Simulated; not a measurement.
Data:

Na₂WO₄:
```
Na2WO4
1.0
    0.00000     4.46577     4.46577
    4.46577     0.00000     4.46577
    4.46577     4.46577     0.00000
Na W O
4 2 8
Cartesian
  1.11644   3.34933   3.34933
  3.34933   3.34933   1.11644
  3.34933   1.11644   3.34933
  1.11644   1.11644   1.11644
  6.69865   6.69865   6.69865
  4.46577   4.46577   4.46577
  7.72509   5.67221   5.67221
  5.49221   5.49221   3.43932
  5.67221   7.72509   5.67221
  3.43932   3.43932   3.43932
  7.72509   7.72509   7.72509
  5.49221   3.43932   5.49221
  5.67221   5.67221   7.72509
  3.43932   5.49221   5.49221
```

This is the LDA-relaxed structure.

**Question.** All from LDA in a plane-wave PAW code, unless another level is named. Estimate the electronic dielectric constant ε∞ (DFPT).

**Answer.** 2.95.

**Question.** What about the Born charges (a third of the trace)?

**Answer.** Na +1.23, W +3.25, O -1.43 e.

**Question.** Predict the static dielectric constant ε0 (ions relaxed, cell fixed).

**Answer.** 5.66.

Space group Fd-3m (spinel). The first step of the workflow began from a Materials Project structure, measured or hypothetical; the Crystallography Open Database files this formula in space group No. 227, but the cells were not matched. Its standing as an ambient phase is unchecked. Symmetry was held in the LDA relaxation; of distortions, only those at the zone centre were tested. No spin polarisation was allowed. No Hubbard U is applied. Scalar-relativistic: spin–orbit coupling is off unless named, which matters more the heavier the elements.

Potentials: the later of the program's two PAW sets.
